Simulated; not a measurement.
# Convergence of ZrTi₂ with the smearing width on a coarse mesh

Theory: DFT PBE, scalar-relativistic, plane waves, PAW.

```cif
data_structure
_symmetry_space_group_name_H-M 'P 1'
_symmetry_Int_Tables_number 1
_cell_length_a 4.7244
_cell_length_b 4.7244
_cell_length_c 3.0034
_cell_angle_alpha 90.000
_cell_angle_beta 90.000
_cell_angle_gamma 120.000
_cell_volume 58.06
loop_
_atom_site_label
_atom_site_type_symbol
_atom_site_fract_x
_atom_site_fract_y
_atom_site_fract_z
_atom_site_occupancy
Zr1 Zr 0.00000 0.00000 0.00000 1
Ti1 Ti 0.66667 0.33333 0.50000 1
Ti2 Ti 0.33333 0.66667 0.50000 1
```

* plane-wave cutoff: 420 eV
* Γ-centred k-mesh: 6×6×7
* spin treatment: unpolarised

The atoms stay fixed while the smearing width on a coarse mesh is varied. ΔE is the energy extrapolated to zero smearing, less that of the reference run (12×12×14 Γ-centred mesh, Gaussian smearing 0.1 eV). The cell isn't necessarily relaxed at this level. Pressure is positive in compression.

| rule, width (eV) | ΔE (meV/atom) | ΔF, free energy (meV/atom) | P (GPa) |
| --- | --- | --- | --- |
| Gaussian 0.01 | 7.85 | 10.5 | 0.19 |
| Gaussian 0.05 | 7.10 | 8.10 | 0.25 |
| Gaussian 0.1 | 5.78 | 4.17 | 0.26 |
| Gaussian 0.2 | ? | ? | ? |
| Gaussian 0.4 | 3.19 | -41.7 | 0.50 |

Question: Fill in the withheld rows.

Answer: The withheld rows:

```
rule, width (eV)  ΔE (meV/atom)  ΔF, free energy (meV/atom) P (GPa)
    Gaussian 0.2           3.35                       -6.40     0.29
```

Cost: 5 timed runs behind this (PBE single point; inputs of 3 atoms) took 2.2 to 2.8 s of wall time each (median 2.2 s), on 2 threads (processor not recorded). The program was a development build.
